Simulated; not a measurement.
Cu$_{2}$SiSe$_{3}$ in space group Cc (No. 9; Pearson symbol mS24) under volume change, r²SCAN (plane waves, PAW), shape and atoms relaxed at each volume.

```csv
V (Å³/atom),E − E(relaxed) (meV/atom),P (GPa),gap on the k-mesh (eV)
18.812,45.1,8.52,1.16
19.432,18.8,5.17,0.98
20.053,4.4,2.36,0.82
20.673,0.0,0.00,0.68
21.293,___,___,___
21.913,___,___,___
```

What belongs in the gaps?


- 21.293, E − E(relaxed) (meV/atom): 3.9
- 21.293, P (GPa): -1.97
- 21.293, gap on the k-mesh (eV): 0.56
- 21.913, E − E(relaxed) (meV/atom): 14.8
- 21.913, P (GPa): -3.59
- 21.913, gap on the k-mesh (eV): 0.47

What does a third-order Birch–Murnaghan fit give for V₀, B₀ and B′?

V₀ = 20.67 Å³/atom, B₀ = 71.5 GPa, B′ = 5.0.

How does the gap respond to pressure near equilibrium?

dE_g/d ln V ≈ -4.2 eV, so dE_g/dP = −(dE_g/d ln V)/B₀ ≈ 59 meV/GPa (for the gap sampled on this mesh).

The first step of the workflow began from a Materials Project structure, measured or hypothetical; the Crystallography Open Database copy checked does not list it. With Si and Cu taken as one species the cell has the higher symmetry F-43m, so it may be an ordered model of a mixed-site phase. Its standing as an ambient phase is unchecked. The r²SCAN relaxation kept the symmetry of its start; its stability against distortions is not shown here. No spin polarisation was allowed. Scalar-relativistic: spin–orbit coupling is off unless named, which matters more the heavier the elements.

Potentials: the later of the program's two PAW sets.
